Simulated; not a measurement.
A starting guess for TiAl:

```
CELL_PARAMETERS angstrom
      0.00000     3.13395     3.13395
      3.13395     0.00000     3.13395
      3.13395     3.13395     0.00000
ATOMIC_POSITIONS crystal
  Al 0.25000 0.25000 0.25000
  Al 0.00000 0.00000 0.00000
  Ti 0.50000 0.50000 0.50000
  Ti 0.75000 0.75000 0.75000
```

Question: What pressure does DFT-PBE with PAW potentials find here?

Answer: 6.3 GPa.

Question: Cell and atoms are relaxed under the start's symmetry. What changes?

Answer: The volume grows by 5.5 % and the energy changes by -16 meV/atom; space group Fd-3m. Structure at the end of this first relaxation, on a coarse k-mesh:
```
CELL_PARAMETERS angstrom
      0.00000     3.18999     3.18999
      3.18999     0.00000     3.18999
      3.18999     3.18999     0.00000
ATOMIC_POSITIONS crystal
  Al 0.25000 0.25000 0.25000
  Al 0.00000 0.00000 0.00000
  Ti 0.50000 0.50000 0.50000
  Ti 0.75000 0.75000 0.75000
```

A made-up cell: these elements were put on the sites of a structure type; neither database checked (COD, Materials Project) lists it. It is not the phase usual at ambient conditions (space group No. 123). Symmetry was held in the PBE relaxation; its stability against distortions is not shown here. The run is not spin-polarised.

Potentials: the later of the program's two PAW sets.
